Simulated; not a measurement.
Relaxed-ion elastic tensor of BaTiO3 in space group P6_3/mmc (No. 194; Pearson symbol hP30) in GPa (Voigt order), plane-wave PAW PBEsol; density 5.98 g/cm³, 12.95 Å³ per atom.

```
      1     2     3     4     5     6
-  ----  ----  ----  ----  ----  ----
1   274  94.2  87.1   0.0   0.0   0.0
2  94.2   274  87.1   0.0   0.0   0.0
3  87.1  87.1   313   0.0   0.0   0.0
4   0.0   0.0   0.0  65.3   0.0   0.0
5   0.0   0.0   0.0   0.0  65.3   0.0
6   0.0   0.0   0.0   0.0   0.0  89.8
```

Question: Is the crystal mechanically stable?

Answer: Yes: the smallest eigenvalue of C is 65.3 GPa.

Question: Work out the Voigt, Reuss and Hill averages.

Answer: K_V = 155, K_R = 155, K_H = 155; G_V = 83.6, G_R = 80.4, G_H = 82.0 GPa.

Question: Give Young's modulus, Poisson's ratio, Pugh's ratio and the universal anisotropy index.

Answer: E = 9KG/(3K + G) = 209 GPa; ν = 0.28; K/G = 1.89 (ductile by the Pugh limit of 1.75); A_U = 5G_V/G_R + K_V/K_R − 6 = 0.20.

Question: Estimate the sound speeds and the Debye temperature.

Answer: v_l = √((K + 4G/3)/ρ) = 6650 m/s, v_t = √(G/ρ) = 3700 m/s, mean 4120 m/s; Θ = (h/k)(3n/4πV)^(1/3) v_m = 523 K.

Question: Solve the Christoffel equation for the three sound speeds along x, y, z.

Answer: Eigenvalues of C_ijkl n_j n_l equal ρv². In km/s, slowest first: x 3.31, 3.88, 6.77; y 3.31, 3.88, 6.77; z 3.31, 3.31, 7.23.

Question: How much does each axis shrink under pressure?

Answer: Linear compressibilities β_i = Σ_j S_ij (j = 1 to 3): x 2.3, y 2.3, z 1.9 per TPa.

The workflow started from a Materials Project entry (that database holds measured and hypothetical structures alike); the Crystallography Open Database files this formula in space group No. 194, but the cells were not matched. It is not the phase usual at ambient conditions (space group No. 99). Symmetry was held in the PBEsol relaxation; whether a distortion lowers the energy is not shown. No spin polarisation was allowed. Scalar-relativistic: spin–orbit coupling is off unless named, which matters more the heavier the elements.

Potentials: the later of the program's two PAW sets.
